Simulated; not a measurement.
According to DFT-r²SCAN with PAW potentials, B$_{6}$P in the trigonal phase (R-3m; B on 18h, B on 18h, P on 6c) relaxes to a = 5.979 Å, c = 11.829 Å. Against the elements it lies at -0.33 eV/atom, with no fitted shifts.

The Kohn–Sham gap is 2.67 eV (indirect). The valence maximum lies at T and the conduction minimum at L (3 equivalent valleys). The screened hybrid HSE06 puts the gap at 3.22 eV. Electrons at the band edge weigh 0.19, 0.52, 1.0 mₑ (principal values). The hole mass is 0.32, 1.0, 1.0 mₑ (principal values).

The bulk modulus is 206 GPa. Bader charges are B +0.12 to +0.14, P -0.81 e.

The first step of the workflow began from a Materials Project structure, measured or hypothetical; the Crystallography Open Database copy checked does not list it. Whether it is the stable phase at ambient conditions was not checked. The cell was relaxed with r²SCAN under the symmetry of its start; its stability against distortions is not shown here. The references are the lowest solids computed at this level, not always the standard phases.

Potentials: the earlier of the program's two PAW sets. The files were generated under PBE; for other functionals the program regenerates the frozen cores, and for LDA and PBEsol the local potential too.
